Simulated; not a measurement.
TaS2 (CdI2 type)

```
TaS2
1.0
    3.32882     0.00000     0.00000
   -1.66441     2.88285     0.00000
    0.00000     0.00000     5.78549
Ta S
1 2
Cartesian
  0.00000   0.00000   0.00000
  0.00000   1.92190   1.54475
  1.66441   0.96095   4.24074
```

In each cell atom 3 (S, nearest neighbour Ta at 2.466 Å; its periodic images, 3.3 Å or more away, move with it) moves by s·(0.000, 0.000, 1.000) (along Cartesian z), the rest being held.

Computed with PBE-D3(BJ) (plane waves to 420 eV, PAW, scalar-relativistic). k mesh 13×13×7 (Γ-centred), Fermi-Dirac smearing 0.05 eV. The energy includes the smearing's −TS. With partly filled bands, energies and forces of such displacements shift with the k mesh and the smearing. Spin-orbit coupling is left out, though Ta is heavy. TaS2 is run without spin polarisation. TaS2 was relaxed with its symmetry unable to fall. ΔE is measured from the undisplaced structure. The last digit holds for this mesh only.

```
s (Å)   ΔE (meV/cell)
------  -------------
-0.490         1288.1
-0.392          884.1
-0.294          530.7
-0.196          250.0
-0.098           65.7
0.000             0.0
0.098            72.4
0.196        withheld
0.294           692.3
0.392          1259.3
0.490          1995.0
```

Q: Fit a polynomial form (powers 2, 3, 4) to the given rows and predict ΔE at s = 0.196.

A: Least squares on the 10 given rows: ΔE = (7208)·s² + (3033)·s³ + (-1541)·s⁴, in meV/cell with s in Å; root-mean-square residual 3.21 meV/cell. At 0.196 the fit gives 297.5 meV/cell; the calculation gives 298.9 meV/cell, so the interpolation is off by -1.4 (-0.5 %). The quadratic term alone would give 276.9 meV/cell.

(A displaced cell: forces are minus the slopes of the energy, force constants its curvatures, and phonons follow from these.)
